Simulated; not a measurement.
# Work and stress of cleavage in HfO2

Level of theory: DFT LDA, scalar-relativistic, plane waves, PAW. The runs took a 420 eV cutoff, a Γ-centred 5×7×3 mesh and Gaussian smearing (0.05 eV). Spin–orbit coupling is left out, which matters for the heavy elements here. No spin polarisation. Energies are free energies at this smearing, counted from the undisturbed cell; pressure is positive in compression.

Reference structure (relaxed at this level; this rutile-type form isn't the usual structure):

```
Hf O
1.0
     0.00000   -4.78890    0.00000
     0.00000    0.00000   -3.18582
     9.57780    0.00000    0.00000
Hf O
4 8
Direct
  0.00000 0.00000 0.29880
  0.00000 0.00000 0.79880
  0.50000 0.50000 0.04880
  0.50000 0.50000 0.54880
  0.19511 0.50000 0.89635
  0.19511 0.50000 0.39635
  0.69511 0.00000 0.95125
  0.69511 0.00000 0.45125
  0.30489 0.00000 0.14635
  0.30489 0.00000 0.64635
  0.80489 0.50000 0.20125
  0.80489 0.50000 0.70125
```

The cut lies on the cell's a–b face, a (1 0 0) plane (indices in the standard cell, whose axes needn't be the Cartesian ones shown) of area 15.26 Å², between layers 0.93 Å apart. Vector c is lengthened by d along the normal with the atoms' Cartesian places fixed: one unrelaxed cut a cell. The traction is positive where the two halves pull on each other.

```
d (Å) energy (J/m²) traction (GPa)
-0.30           0.98           -67.4
 0.00           0.00             0.0
 0.25           0.55            41.7
 0.50           1.94            66.8
 1.00           5.71            76.2
 1.50           9.01            53.8
 2.00          11.10            30.5
 3.00          12.69             7.0
 6.00          13.32             0.6
```

Problem. What are the work of separation and the cleavage stress, and do they fit the universal binding curve?

Solution. The energy levels off near W ≈ 13.32 J/m² (the traction is down to 0.6 GPa), the energy of the two unrelaxed faces, 6.66 J/m² each on average. The largest sampled traction is 76.2 GPa at d = 1.00 Å, and a parabola through it and its two neighbours peaks at σ_max ≈ 76.8 GPa, d ≈ 0.90 Å. The curve E = W[1 − (1 + d/ℓ)exp(−d/ℓ)] peaks in traction at d = ℓ with σ_max = W/(eℓ); with 1 J/m² per Å = 10 GPa this W and σ_max give ℓ = 0.64 Å. A parabola through that curve at the same three d peaks at 0.53 Å, against 0.90 Å here, so the traction peaks further out than on that curve. The cut parts unlike faces (O and Hf); in an ionic crystal that makes them polar, and the energy then depends on the thickness of the slab. The opened faces are metallic here, and spin polarisation, left out, could lower W. Real crystals break at far lower stress, because cracks concentrate it, and on the plane of lowest W, which needn't be this one.

The cut is rigid; relaxing the faces lowers these energies and usually the stresses.

The gap closes along the scan, which can put kinks into the curve.

Cost: 9 runs of about 13 core-minutes in all, on Arm Neoverse V1 (shared hosts).